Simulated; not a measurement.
Be2C:
Space group Fm-3m (No. 225); a = 4.268 Å, b = 4.268 Å, c = 4.268 Å, α = 90.00°, β = 90.00°, γ = 90.00°

```
atom  site  symmetry       x       y       z
----  ----  --------  ------  ------  ------
Be      8c      -43m  0.2500  0.2500  0.2500
C       4a      m-3m  0.0000  0.0000  0.0000
```
(The calculation used a cell of 3 atoms; values per cell refer to that cell.)

Relaxed with LDA.

### Question
Give the optical modes at the zone centre with their infrared and Raman activity from DFPT, LDA (plane waves, PAW).

### Answer
Transverse frequencies, without the LO–TO term; a row sums one degenerate level.

```tsv
ω (cm⁻¹)	degeneracy	IR ((D/Å)²/amu)	Raman (Å⁴/amu)	activity	symmetry
675	3	88.74	0	IR	T1u
722	3	0.00	1.8	Raman	T2g
```

### Question
How high does the top mode go among those that the LO–TO term moves?

### Answer
965 cm⁻¹ for q along x.

The cell was relaxed with LDA under the symmetry of its start.

Potentials: the earlier of the program's two PAW sets. The files were generated under PBE; for other functionals the program regenerates the frozen cores, and for LDA and PBEsol the local potential too.
